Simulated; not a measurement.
Input:

Input:
```yaml
crystal:
  lattice:
    - [0.0, 3.9272506473, 3.9272506473]
    - [3.9272506473, 0.0, 3.9272506473]
    - [3.9272506473, 3.9272506473, 0.0]
  atoms:
    - { symbol: Y, position: [0.75, 0.75, 0.75] }
    - { symbol: Y, position: [0.5, 0.5, 0.5] }
    - { symbol: Al, position: [0.125, 0.625, 0.125] }
    - { symbol: Al, position: [0.125, 0.125, 0.125] }
    - { symbol: Al, position: [0.625, 0.125, 0.125] }
    - { symbol: Al, position: [0.125, 0.125, 0.625] }
kpoints:
  mp_grid: { grid: [9, 9, 9] }
hamiltonian:
  xc: r2scan
  pseudopotentials: { kind: paw }
scf:
  occupations: { method: gaussian, width: 0.1 }
relax:
  f_tol: 0.01
  max_steps: 60
  cell: { stress_tol: 0.008 }
output: { eigenvalues: true }
```

Output (shortened):

```
Pseudopotential: Y, paw, valence charge 11
Pseudopotential: Al, paw, valence charge 3
Functional definition: r2SCAN
Crystal: 6 atoms, lattice volume = 121.142 Å³
Basis set: ecut = 500 eV, 3119 PW (Γ), exchange–correlation on 180×180×180 points (64 copies of the dense FFT grid, shifted against one another)
Bands: 23, of which v1, the nominal top of the filled ones, is band 17 counted from 1 (16 counted from 0)
Symmetry: 48 space group operations
Space group: Fd-3m (ITA 227), of the structure as read, at distance tolerance 4.9e-5 Å
k-points: 35 of 729
SCF iter   1: F=—  HF=-9884.527645 eV  |F-HF|=—  |Δ(HF+E_count)|=         —  Δρ=3.87e-3  dr2=1.74e-2  dr2_τ=2.59e-2  ethr=1.77e-3  ⟨swp⟩=6.2  Hψ=4078  notcnv=0
preconditioner: auto → Kerker (q_TF=auto, 2.208 Å⁻¹)
SCF iter   2: F=—  HF=-9884.633502 eV  |F-HF|=—  |Δ(HF+E_count)|=   1.06e-1  Δρ=2.73e-3  dr2=1.18e-2  dr2_τ=1.02e-4  ethr=5.13e-5  ⟨swp⟩=2.0  Hψ=1820  notcnv=0  defer=42
SCF iter   3: F=—  HF=-9884.631957 eV  |F-HF|=—  |Δ(HF+E_count)|=   1.54e-3  Δρ=6.18e-4  dr2=1.09e-3  dr2_τ=2.40e-4  ethr=3.48e-5  ⟨swp⟩=2.0  Hψ=1296  notcnv=0  defer=42
SCF iter   4: F=—  HF=-9884.632111 eV  |F-HF|=—  |Δ(HF+E_count)|=   1.54e-4  Δρ=1.98e-4  dr2=9.88e-5  dr2_τ=1.31e-6  ethr=3.19e-6  ⟨swp⟩=2.4  Hψ=1109  notcnv=0  defer=42
SCF iter   5: F=—  HF=-9884.632164 eV  |F-HF|=—  |Δ(HF+E_count)|=   5.26e-5  Δρ=2.37e-5  dr2=7.54e-7  dr2_τ=8.30e-8  ethr=2.91e-7  ⟨swp⟩=2.0  Hψ=1059  notcnv=0  defer=42
SCF iter   6: F=—  HF=-9884.632164 eV  |F-HF|=—  |Δ(HF+E_count)|=   5.14e-7  Δρ=1.21e-5  dr2=4.95e-7  dr2_τ=1.18e-8  ethr=2.94e-10  ⟨swp⟩=9.1  Hψ=3660  notcnv=0
SCF iter   7: F=-9884.632164 eV  HF=-9884.632164 eV  |F-HF|=5.18e-9  |Δ(HF+E_count)|=   6.99e-9  Δρ=4.26e-6  dr2=3.93e-8  dr2_τ=5.93e-10  ethr=2.94e-10  ⟨swp⟩=3.0  Hψ=2632  notcnv=0
SCF 1 converged in 7 iterations: F = -9884.632164 eV  dr2 = 3.93e-8
relax step   1: F+E_penalty+E_count = -9884.63216434 eV  Δ(F+E_penalty+E_count) = +0.000e0 eV  max|allowed force component| = 6.553e-18 eV/Å  Δτ_max = 0.0000 Å  P = +0.009 GPa  Ω = 121.142 Å³  (7 SCF iters, dr2 threshold 1.00e-7 eV, accepted)
Crystal: 6 atoms, lattice volume = 121.164 Å³
iter 1 solved again at ethr=1.29e-10 eV; its pass at ethr=3.10e-3 eV (dr2=4.39e-8 eV) is discarded
SCF iter   1: F=—  HF=-9884.632162 eV  |F-HF|=—  |Δ(HF+E_count)|=         —  Δρ=5.43e-6  dr2=3.37e-8  dr2_τ=4.45e-7  ethr=1.29e-10  ⟨swp⟩=2.0  Hψ=4637  notcnv=0
preconditioner: auto → Kerker (q_TF=auto, 2.208 Å⁻¹)
SCF iter   2: F=—  HF=-9884.632163 eV  |F-HF|=—  |Δ(HF+E_count)|=   1.13e-6  Δρ=4.68e-6  dr2=2.89e-8  dr2_τ=7.43e-10  ethr=9.92e-11  ⟨swp⟩=2.0  Hψ=1415  notcnv=0
SCF iter   3: F=—  HF=-9884.632163 eV  |F-HF|=—  |Δ(HF+E_count)|=   3.01e-9  Δρ=2.52e-6  dr2=9.07e-9  dr2_τ=1.32e-10  ethr=8.49e-11  ⟨swp⟩=1.0  Hψ=805  notcnv=0
SCF iter   4: F=—  HF=-9884.632163 eV  |F-HF|=—  |Δ(HF+E_count)|=   2.28e-9  Δρ=5.06e-7  dr2=5.27e-10  dr2_τ=9.68e-12  ethr=2.67e-11  ⟨swp⟩=2.6  Hψ=1314  notcnv=0
SCF iter   5: F=-9884.632163 eV  HF=-9884.632163 eV  |F-HF|=3.82e-11  |Δ(HF+E_count)|=  8.19e-11  Δρ=1.83e-7  dr2=9.25e-11  dr2_τ=2.21e-12  ethr=1.00e-12  ⟨swp⟩=4.0  Hψ=2421  notcnv=0
SCF 2 converged in 5 iterations: F = -9884.632163 eV  dr2 = 9.25e-11
relax step   2: F+E_penalty+E_count = -9884.63216266 eV  Δ(F+E_penalty+E_count) = +1.677e-6 eV  max|allowed force component| = 2.679e-17 eV/Å  Δτ_max = 0.0000 Å  P = -0.006 GPa  Ω = 121.164 Å³  energy of the carried Pulay correction = -1.939e-6 eV  (5 SCF …
Crystal: 6 atoms, lattice volume = 121.164 Å³
iter 1 solved again at ethr=9.18e-8 eV; its pass at ethr=3.10e-3 eV (dr2=3.12e-5 eV) is discarded
SCF iter   1: F=—  HF=-9884.632108 eV  |F-HF|=—  |Δ(HF+E_count)|=         —  Δρ=3.88e-7  dr2=1.46e-10  dr2_τ=8.37e-11  ethr=9.18e-8  ⟨swp⟩=3.2  Hψ=6170  notcnv=0
preconditioner: auto → Kerker (q_TF=auto, 2.208 Å⁻¹)
SCF iter   2: F=—  HF=-9884.632164 eV  |F-HF|=—  |Δ(HF+E_count)|=   5.55e-5  Δρ=2.12e-7  dr2=5.02e-11  dr2_τ=2.63e-11  ethr=1.00e-12  ⟨swp⟩=3.1  Hψ=1878  notcnv=0
SCF iter   3: F=—  HF=-9884.632164 eV  |F-HF|=—  |Δ(HF+E_count)|=  7.28e-12  Δρ=1.37e-7  dr2=2.44e-11  dr2_τ=3.26e-12  ethr=1.00e-12  ⟨swp⟩=1.0  Hψ=805  notcnv=0
SCF iter   4: F=-9884.632164 eV  HF=-9884.632164 eV  |F-HF|=1.82e-12  |Δ(HF+E_count)|=  9.09e-12  Δρ=3.53e-8  dr2=7.88e-13  dr2_τ=5.26e-13  ethr=1.00e-12  ⟨swp⟩=4.7  Hψ=3532  notcnv=0
SCF 3 converged in 4 iterations: F = -9884.632164 eV  dr2 = 7.88e-13
relax step   3: F+E_penalty+E_count = -9884.63216368 eV  Δ(F+E_penalty+E_count) = -1.019e-6 eV  max|allowed force component| = 1.985e-17 eV/Å  Δτ_max = 0.0000 Å  P = -0.006 GPa  Ω = 121.164 Å³  stress off target by 5.70e-3 GPa  SCF on the basis re-selected at …
basis re-selected at this cell: Δ(F+E_penalty+E_count) = -1.019e-6 eV, ΔP = +0.000 GPa vs the last step
the relaxation is at rest under the 48 symmetry operations that the run kept from its start: a minimum is not shown …
SCF converged after 4 iterations
Stability not checked: this state was not tested for a lower state beside it, because too few of the mixer's solves of this state at the end of the SCF gave a …
Free energy (F): -9884.632164 eV
Harris-Foulkes:  -9884.632164 eV  (|F-HF|=1.82e-12)
Internal energy: -9884.616215 eV  (E = F + TS)
E sigma→0 (E₀):  -9884.624190 eV
Entropy (-TS):   -0.015948 eV (-2.658 meV/atom)
Fermi energy:    9.327667 eV
--- Per-component energies (eV) ---
  E_band       = -198.613938
  E_kinetic    = 704.437422
  E_local      = -1330.630631  (includes V_loc(G=0)·N_el)
  E_nonlocal   = 138.197800
  E_hartree    = 471.912385
  E_xc         = -484.246900
  E_vxc        = -569.726786  (∫ρ·V_xc dr)
  E_paw        = -7576.343055  (= ΣΔE_a)
  E_vpaw       = -113.298056  (= ΣTr[D̂ρ^β])
  E_aug_tail   = 0.000004  (compensation charges beyond the density's cutoff)
  E_vtau       = 28.581567  (kinetic-family band-sum trace: ∫τ·v_τ [+ j·A + Jᵃ·Aᵃ] dr)
  E_ewald      = -1807.394901
  E_core_change = -0.548339  (= ΣΔE_core)
  E_smearing   = -0.015948  (= −TS)
  E_closure    = 0.000000  (closes the sum)
  Σ components = -9884.632164   (vs F -9884.632164, Δ=0.00e0)
  [band-id]    e_kinetic+e_local+e_nonlocal+2·e_hartree+e_vxc+e_vpaw+e_augmentation_tail+e_vtau = -198.613910   (vs E_band -198.613938, Δ=2.78e-5)
--- Forces (eV/Å), atoms counted from 1 ---
  atom   1  Y      0.00000000     0.00000000     0.00000000
  atom   2  Y      0.00000000     0.00000000     0.00000000
  atom   3  Al     0.00000000     0.00000000     0.00000000
  atom   4  Al     0.00000000     0.00000000     0.00000000
  atom   5  Al     0.00000000     0.00000000     0.00000000
  atom   6  Al     0.00000000     0.00000000     0.00000000
  max |Σ_I F_I| component: 6.94e-18 eV/Å
--- Stress (GPa, compression-positive) ---
       -0.005697       0.000000       0.000000
        0.000000      -0.005697       0.000000
        0.000000       0.000000      -0.005697
  P = ⅓ Tr σ = -0.0057 GPa (-0.057 kbar)
--- Band table (eV; the first three rows and the last of 35) ---
  k-point 0: bands = ["-34.5008", "-34.4121", "-13.9845", "-13.9845", "-13.9845", "-13.7330", "-13.7330", "-13.7330", "-0.3289", "5.3610", "6.6164", "6.6164", "6.6164", "6.7687", "6.7687", "6.7687", "7.2060", "7.2060", "10.1519", "12.1008", "12.1008", "12.1008", "13.5843"]
  k-point 1: bands = ["-34.4988", "-34.4141", "-13.9890", "-13.9890", "-13.9860", "-13.7334", "-13.7285", "-13.7285", "-0.2316", "4.8678", "6.2320", "6.2320", "6.2538", "6.9304", "6.9304", "7.5180", "7.5841", "7.5841", "10.5066", "11.7880", "12.0990", "12.0990", "13.3908"]
  k-point 2: bands = ["-34.4933", "-34.4197", "-13.9999", "-13.9999", "-13.9902", "-13.7339", "-13.7179", "-13.7179", "0.0498", "3.9779", "5.8300", "5.8300", "5.9622", "7.1069", "7.1069", "8.2271", "8.2271", "8.5633", "10.8903", "11.4553", "12.1385", "12.1385", "12.6935"]
  k-point 34: bands = ["-34.4624", "-34.4506", "-14.0607", "-14.0514", "-13.8879", "-13.8396", "-13.6705", "-13.6638", "1.5867", "2.0736", "4.3118", "4.7231", "7.4169", "7.4338", "7.7753", "8.3544", "9.4692", "10.1617", "10.5767", "10.6606", "11.6530", "12.0744", "12.6446"]
--- Relaxed structure (2 steps of the walk, 2 accepted, 1 SCFs on fresh bases) ---
  F+E_penalty+E_count = -9884.63216368 eV   max|allowed force component| = 1.985e-17 eV/Å   (the final SCF, on the basis selected at the relaxed cell)
  cell:  # Å, volume = 121.1638 Å³
    - [0.0, 3.927482938583154, 3.927482938583154]
    - [3.927482938583154, 0.0, 3.927482938583154]
    - [3.927482938583154, 3.927482938583154, 0.0]
  atoms:
    - { symbol: Y, position: [0.75, 0.75, 0.75] }
    - { symbol: Y, position: [0.5, 0.5, 0.5] }
    - { symbol: Al, position: [0.125, 0.6249999999999999, 0.125] }
    - { symbol: Al, position: [0.125, 0.125, 0.125] }
    - { symbol: Al, position: [0.6249999999999999, 0.125, 0.125] }
    - { symbol: Al, position: [0.125, 0.125, 0.6249999999999999] }
```

Cost: roughly 50 core-seconds on shared cores.

The first step of the workflow began from a Materials Project structure, measured or hypothetical; the Crystallography Open Database copy checked does not list it. Its standing as an ambient phase is unchecked. The cell was relaxed with r²SCAN under the symmetry of its start; whether a distortion lowers the energy is not shown. No spin polarisation was allowed. Spin–orbit coupling is left out wherever it is not named.

Potentials: the later of the program's two PAW sets.

The program is a plane-wave DFT code.
